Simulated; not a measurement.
Input file for the program:

Input:
```yaml
crystal:
  lattice:
    - [3.082920398, 0.0, 0.0]
    - [0.0, 3.082920398, 0.0]
    - [0.0, 0.0, 3.082920398]
  atoms:
    - { symbol: Rh, position: [0.5, 0.5, 0.5] }
    - { symbol: Mg, position: [0.0, 0.0, 0.0] }
kpoints:
  mp_grid: { grid: [13, 13, 13] }
  band_path:
    path:
      - [[0.0, 0.0, 0.0], [0.0, 0.5, 0.0], [0.5, 0.5, 0.0], [0.0, 0.0, 0.0], [0.5, 0.5, 0.5], [0.0, 0.5, 0.0]]  # Γ-X-M-Γ-R-X
      - [[0.5, 0.5, 0.5], [0.5, 0.5, 0.0]]  # R-M
    npoints: 18
basis: { xc_grid: 2 }
hamiltonian:
  xc: pbesol
  pseudopotentials: { kind: paw }
scf:
  n_extra_bands: 8
  convergence: { dr2_threshold: 0.0000000001 }
  occupations: { method: gaussian, width: 0.1 }
checkpoint: { write: metal.run }
output:
  forces: true
  stress: true
  eigenvalues: true
  cutoff_correction: 700 eV
  dos:
    e_range: [-15.0, 12.0]
    de: 0.05
    nscf_kmesh: { grid: [20, 20, 20] }
    projected: { site_lists: { cell: [Mg, Rh] } }
```

Output (shortened):

```
Pseudopotential: Rh, paw, valence charge 17
Pseudopotential: Mg, paw, valence charge 10
Functional definition: PBEsol
Crystal: 2 atoms, lattice volume = 29.301 Å³
Basis set: ecut = 420 eV, 587 PW (Γ), exchange–correlation on 48×48×48 points (8 copies of the dense FFT grid, shifted against one another)
Bands: 22, of which v1, the nominal top of the filled ones, is band 14 counted from 1 (13 counted from 0)
Symmetry: 48 space group operations
Space group: Pm-3m (ITA 221), of the structure as read, at distance tolerance 3.1e-5 Å
k-points: 84 of 2197
SCF iter   1: F=—  HF=-8251.561893 eV  |F-HF|=—  |Δ(HF+E_count)|=         —  Δρ=5.92e-3  dr2=7.64e-3  ethr=1.77e-3  ⟨swp⟩=4.9  Hψ=7758  notcnv=0  defer=70
preconditioner: auto → none
SCF iter   2: F=—  HF=-8251.561205 eV  |F-HF|=—  |Δ(HF+E_count)|=   6.87e-4  Δρ=2.92e-3  dr2=2.01e-3  ethr=2.83e-5  ⟨swp⟩=2.3  Hψ=3067  notcnv=0  defer=101
SCF iter   3: F=—  HF=-8251.560731 eV  |F-HF|=—  |Δ(HF+E_count)|=   4.75e-4  Δρ=3.04e-4  dr2=1.41e-5  ethr=7.44e-6  ⟨swp⟩=2.3  Hψ=2168  notcnv=0  defer=101
SCF iter   4: F=—  HF=-8251.560729 eV  |F-HF|=—  |Δ(HF+E_count)|=   1.52e-6  Δρ=7.02e-5  dr2=5.81e-7  ethr=5.23e-8  ⟨swp⟩=2.6  Hψ=2543  notcnv=0  defer=101
SCF iter   5: F=—  HF=-8251.560729 eV  |F-HF|=—  |Δ(HF+E_count)|=   3.78e-7  Δρ=7.79e-6  dr2=8.69e-9  ethr=2.15e-9  ⟨swp⟩=2.0  Hψ=2339  notcnv=0  defer=101
SCF iter   6: F=—  HF=-8251.560729 eV  |F-HF|=—  |Δ(HF+E_count)|=   1.77e-9  Δρ=2.19e-6  dr2=5.32e-10  ethr=3.22e-11  ⟨swp⟩=2.0  Hψ=2551  notcnv=0  defer=101
SCF iter   7: F=-8251.560729 eV  HF=-8251.560729 eV  |F-HF|=3.09e-11  |Δ(HF+E_count)|=  6.02e-10  Δρ=3.87e-7  dr2=2.04e-11  ethr=1.00e-12  ⟨swp⟩=7.8  Hψ=7319  notcnv=0
SCF 1 converged in 7 iterations: F = -8251.560729 eV  dr2 = 2.04e-11
NSCF: frozen V_eff on 110 k-points
NSCF: frozen V_eff on 286 k-points
SCF converged after 7 iterations
Free energy (F): -8251.560729 eV
Harris-Foulkes:  -8251.560729 eV  (|F-HF|=3.09e-11)
Internal energy: -8251.554659 eV  (E = F + TS)
E sigma→0 (E₀):  -8251.557694 eV
Entropy (-TS):   -0.006070 eV (-3.035 meV/atom)
Estimated correction to a cutoff of 700 eV: -0.002436 eV
Fermi energy:    14.040327 eV
--- Per-component energies (eV) ---
  E_band       = -457.881708
  E_kinetic    = 653.669455
  E_local      = -3229.801276  (includes V_loc(G=0)·N_el)
  E_nonlocal   = 455.454232
  E_hartree    = 1139.280191
  E_xc         = -250.315865
  E_vxc        = -316.511568  (∫ρ·V_xc dr)
  E_paw        = -3805.823131  (= ΣΔE_a)
  E_vpaw       = -299.253881  (= ΣTr[D̂ρ^β])
  E_aug_tail   = 0.000850  (compensation charges beyond the density's cutoff)
  E_ewald      = -3214.354177
  E_core_change = 0.335062  (= ΣΔE_core)
  E_smearing   = -0.006070  (= −TS)
  E_closure    =  0.000000  (closes the sum)
  Σ components = -8251.560729   (vs F -8251.560729, Δ=0.00e0)
  [band-id]    e_kinetic+e_local+e_nonlocal+2·e_hartree+e_vxc+e_vpaw+e_augmentation_tail = -457.881805   (vs E_band -457.881708, Δ=-9.73e-5)
--- Forces (eV/Å), atoms counted from 1 ---
  atom   1  Rh     0.00000000     0.00000000     0.00000000
  atom   2  Mg     0.00000000     0.00000000     0.00000000
  max |Σ_I F_I| component: 0.0 eV/Å
--- Stress (GPa, compression-positive) ---
       -0.003310       0.000000       0.000000
        0.000000      -0.003310       0.000000
        0.000000       0.000000      -0.003310
  P = ⅓ Tr σ = -0.0033 GPa (-0.033 kbar)
--- Band table (eV; the first three rows and the last of 84) ---
  k-point 0: bands = ["-63.1379", "-59.4856", "-31.0516", "-31.0516", "-31.0516", "-26.4226", "-26.4226", "-26.4226", "6.9772", "11.0827", "11.0827", "13.8753", "13.8753", "13.8753", "22.4470", "22.4470", "22.4470", "25.6269", "25.6269", "31.0509", "34.3424", "34.3424"]
  k-point 1: bands = ["-63.1375", "-59.4855", "-31.0571", "-31.0510", "-31.0510", "-26.4245", "-26.4227", "-26.4227", "7.0838", "11.1095", "11.1330", "13.8022", "13.8022", "13.8834", "21.6746", "22.6043", "22.6043", "25.4805", "26.2483", "31.3942", "34.0597", "34.0597"]
  k-point 2: bands = ["-63.1365", "-59.4853", "-31.0724", "-31.0493", "-31.0493", "-26.4297", "-26.4229", "-26.4229", "7.3963", "11.1850", "11.2706", "13.6093", "13.6093", "13.9060", "20.2278", "23.0459", "23.0459", "25.0863", "27.2132", "32.4477", "33.2793", "33.2793"]
  k-point 83: bands = ["-63.1191", "-59.4809", "-31.1271", "-31.1268", "-31.1268", "-26.4493", "-26.4493", "-26.4490", "10.8866", "10.9371", "10.9371", "14.7098", "14.7098", "18.1390", "18.7558", "18.7558", "21.6770", "23.4310", "23.4310", "23.6632", "24.7932", "41.2686"]
```

Cost: very roughly 19 core-seconds on shared cores.

The workflow started from an entry of the Crystallography Open Database (COD). Its standing as an ambient phase is unchecked. The PBEsol relaxation kept the symmetry of its start; of distortions, only those at the zone centre were tested. No spin polarisation was allowed. Spin–orbit coupling is left out wherever it is not named.

Potentials: the later of the program's two PAW sets.

The program is a plane-wave DFT code.
